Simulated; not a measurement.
InP (wurtzite, P6_3mc), plane-wave PAW PBEsol. The conduction-band minimum lies at Γ, with 1 equivalent valley. Second derivatives d²E/dk² of the lowest band at one valley (eV·Å²), along Cartesian directions:

| direction | d²E/dk² |
|---|---|
| [100] | 139.3 |
| [010] | 139.3 |
| [001] | 153.2 |
| [110] | 139.3 |
| [101] | 146.3 |
| [011] | 146.3 |

**Question.** Find the principal effective masses, the density-of-states mass and the conductivity mass.

**Answer.** Off-diagonal terms follow from H_xy = H[110] − (H_xx + H_yy)/2, and m*/mₑ = 7.620 eV·Å² over each eigenvalue: 0.050, 0.055, 0.055. One valley's DOS mass (m₁m₂m₃)^(1/3) = 0.053, conductivity mass 3/(Σ 1/mᵢ) = 0.053 mₑ.

**Question.** What effective density of states Nc follows at 300 K for parabolic valleys?

**Answer.** Nc = 2.509e19 × 1 × (0.053)^(3/2) ≈ 3.1e17 cm⁻³.

The first step of the workflow began from a Materials Project structure, measured or hypothetical; the Crystallography Open Database copy checked does not list it. It is not the phase usual at ambient conditions (space group No. 216). The cell was relaxed with PBEsol under the symmetry of its start; whether a distortion lowers the energy is not shown. Spin–orbit coupling is left out wherever it is not named.

Potentials: the later of the program's two PAW sets.

Edges and masses are those of Kohn–Sham bands, whose gap is no quasiparticle gap.
